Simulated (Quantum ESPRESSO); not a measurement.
Field gradients of Ba₂SO₃ from a PBE PAW density (pw.x of a modified build of Quantum ESPRESSO, JTH datasets) with the all-electron reconstruction of Petrilli and co-workers. The input of pw.x:

```
&CONTROL
  calculation = 'scf'
  prefix = 'x'
  pseudo_dir = './pseudo'
  outdir = './out'
  tprnfor = .true.
/
&SYSTEM
  ibrav = 0
  nat = 6
  ntyp = 3
  ecutwfc = 45
  ecutrho = 180
  occupations = 'fixed'
  nbnd = 26
/
&ELECTRONS
  conv_thr = 1e-11
/
ATOMIC_SPECIES
Ba 137.327 Ba.GGA_PBE-JTH.UPF
S 32.060 S.GGA_PBE-JTH.UPF
O 15.999 O.GGA_PBE-JTH.UPF
CELL_PARAMETERS angstrom
    3.956577047000     0.000000000000     0.000000000000
    0.000000000000     3.956577047000     0.000000000000
    0.000000000000     0.000000000000     7.983413900000
ATOMIC_POSITIONS crystal
Ba     0.000000000000     0.000000000000    -0.012759185600
S      0.000000000000     0.000000000000     0.397209186800
O      0.500000000000     0.500000000000     0.064286894600
Ba     0.500000000000     0.500000000000     0.558302837500
O      0.500000000000     0.500000000000     0.877182079000
O      0.000000000000     0.000000000000     0.615778187700
K_POINTS automatic
6 6 4 0 0 0
```
The cell was made here from a computed Materials Project entry: one of 4 O replaced by S, cell and atoms relaxed (PBE without dispersion, pw.x of Quantum ESPRESSO, symmetry kept). The parent is BaO2 in I4/mmm; whether this form has been observed was not checked. The swapped cell is a model, not a known phase. Stability against distortions was not tested.

Vzz is the sum of three terms, each taken along its main axis: the smooth valence density, the ions (nucleus and frozen core) with the augmentation charges of all other spheres, and the all-electron minus smooth density in the atom's own sphere. The split hangs on the datasets.  Cores are frozen. Against all-electron runs on small test molecules, this scheme's |Vzz| missed by −3 % on S, −2 to +6 % on O. Ba had no test against all-electron runs. Spin–orbit coupling is left out, a limit on Ba.

```tsv
site	smooth valence density	ions and other spheres	own sphere	Vzz (a.u.)
Ba1 (atom 1)	0.116	-0.114	___	___
S (atom 2)	-0.014	0.301	___	___
O1 (atom 3)	0.428	0.316	___	___
Ba2 (atom 4)	0.087	-0.097	___	___
O2 (atom 5)	0.192	0.455	___	___
O3 (atom 6)	0.308	0.187	___	___
```

Problem. What belongs in the gaps?

Solution. 
- Ba1 (atom 1), own sphere: 0.621
- Ba1 (atom 1), Vzz (a.u.): 0.622
- S (atom 2), own sphere: 3.284
- S (atom 2), Vzz (a.u.): 3.571
- O1 (atom 3), own sphere: 2.379
- O1 (atom 3), Vzz (a.u.): 3.124
- Ba2 (atom 4), own sphere: -0.376
- Ba2 (atom 4), Vzz (a.u.): -0.386
- O2 (atom 5), own sphere: 2.062
- O2 (atom 5), Vzz (a.u.): 2.709
- O3 (atom 6), own sphere: 1.579
- O3 (atom 6), Vzz (a.u.): 2.074
